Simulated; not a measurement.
SiNi2:
```
SiNi2
1.0
    3.91181     0.00000     0.00000
   -1.95591     3.38773     0.00000
    0.00000     0.00000     4.99085
Si Ni
2 4
Direct
  0.66667   0.33333   0.25000
  0.33333   0.66667   0.75000
  0.33333   0.66667   0.25000
  0.66667   0.33333   0.75000
  0.00000   0.00000   0.50000
  0.00000   0.00000   0.00000
```

Relaxed with PBE. Special points in fractions of this cell's reciprocal vectors: Γ (0.000, 0.000, 0.000); M (0.500, 0.000, 0.000); K (0.333, 0.333, 0.000); A (0.000, 0.000, 0.500); L (0.500, 0.000, 0.500); H (0.333, 0.333, 0.500).

Problem. List the band energies nearest the Fermi level at these points for PBE in a plane-wave PAW code.

Solution. In eV from the Fermi level; about four levels below and three above (degenerate sets whole), none deeper than 8.9 eV; points with the same levels are listed once.

| k | below | above |
|---|---|---|
| Γ | -1.32 -1.32 -1.23 -0.60 -0.60 | 0.12 2.59 2.71 2.71 |
| M | -1.18 -0.99 -0.66 -0.54 | 1.08 1.79 2.90 |
| K | -1.55 -1.55 -1.20 -1.20 -0.55 | 0.50 0.50 1.39 1.39 |
| A | -1.21 -1.21 -1.21 -1.21 | 2.03 2.03 3.22 3.22 3.22 3.22 |
| L | -1.22 -1.22 -0.89 -0.89 | 0.93 0.93 2.81 2.81 |
| H | -1.11 -1.11 -0.21 -0.21 | 5.29 5.29 6.03 6.03 |

Space group P6_3/mmc. The first step of the workflow began from a Materials Project structure, measured or hypothetical; the Crystallography Open Database files this formula in space group No. 194, but the cells were not matched. Whether it is the stable phase at ambient conditions was not checked. Symmetry was held in the PBE relaxation; whether a distortion lowers the energy is not shown. The run is not spin-polarised.

Potentials: the later of the program's two PAW sets.
